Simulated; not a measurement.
Relaxed ZrSiS (space group P4/nmm):

```
ZrSiS
1.0
    3.49800     0.00000     0.00000
    0.00000     3.49800     0.00000
    0.00000     0.00000     7.97281
Zr Si S
2 2 2
Direct
  0.00000   0.50000   0.72860
  0.50000   0.00000   0.27140
  0.00000   0.00000   0.00000
  0.50000   0.50000   0.00000
  0.50000   0.00000   0.62028
  0.00000   0.50000   0.37972
```

The atoms are displaced by Q × the pattern below (from a DFPT mode at Γ, largest move 1; Q in Å), at fixed cell. It is one choice among 2 degenerate patterns.

```tsv
atom	x	y	z
Zr1	0.000	0.428	0.000
Zr2	0.000	0.428	0.000
Si3	0.000	-0.248	0.000
Si4	0.000	-0.248	0.000
S5	0.000	-1.000	0.000
S6	0.000	-1.000	0.000
```

Computed with LDA (plane waves to 420 eV, PAW, scalar-relativistic). k mesh 13×13×6 (Γ-centred), Fermi-Dirac smearing 0.05 eV. With partly filled bands, energies and forces of such displacements shift with the k mesh and the smearing. ZrSiS is run without spin polarisation. ZrSiS was relaxed with its symmetry unable to fall.

At one point of the scan the forces (eV/Å) are:

| atom | Fx | Fy | Fz |
|---|---|---|---|
| Zr1 | 0.000 | 0.759 | 0.026 |
| Zr2 | 0.000 | 0.759 | -0.026 |
| Si3 | 0.000 | -0.134 | 0.002 |
| Si4 | 0.000 | -0.134 | -0.002 |
| S5 | 0.000 | -0.625 | -0.031 |
| S6 | 0.000 | -0.625 | 0.031 |

**Question.** Which point is it?
(A) Q = -0.150 Å
(B) Q = -0.060 Å
(C) Q = -0.180 Å
(D) Q = -0.090 Å

**Answer.** B, Q = -0.060 Å

(For displaced atoms, the force is minus the slope of the energy, and its curvature is a force constant, which sets phonon frequencies.)
